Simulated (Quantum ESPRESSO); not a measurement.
## SrTe (changed cell): field gradients at the nuclei

```
CELL_PARAMETERS angstrom
      0.00000     3.37261     3.32228
      3.37261     0.00000     3.32228
      3.37261     3.37261     0.00000
ATOMIC_POSITIONS crystal
  Sr 0.00000 0.00000 0.00000
  Te 0.50000 0.50000 0.50000
```
The cell was made here from a computed Materials Project entry: strained by -1 % along the cube axis and by +0.5 % across it, atoms relaxed (PBE without dispersion, pw.x of a modified build of Quantum ESPRESSO, symmetry kept). The parent is SrTe in Fm-3m; whether this form has been observed was not checked. Stability against distortions was not tested.

Computed: field gradients by a PBE PAW density (pw.x of Quantum ESPRESSO, JTH datasets) with the all-electron reconstruction of Petrilli and co-workers, 20 Ha, k-mesh 6×6×6 through Γ.

| site | site symmetry | Vzz (a.u.) | η_Q | ∣C_Q∣ (MHz) |
|---|---|---|---|---|
| Sr (atom 1) | 4/mmm | -0.091 | 0.00 | 6.49 (⁸⁷Sr) |
| Te (atom 2) | 4/mmm | -0.143 | 0.00 | – |

Quadrupole moments taken as inputs (sizes, barn, from the tables of PySCF and pymatgen): ⁸⁷Sr 0.305.

Convention: |Vzz| is the largest principal value, η_Q = (Vxx − Vyy)/Vzz, |C_Q| = |eQVzz/h|. Cores are frozen. Sr, Te had no test against all-electron runs. Spin–orbit coupling is left out, a limit on Te. Static lattice: thermal averaging is not included.
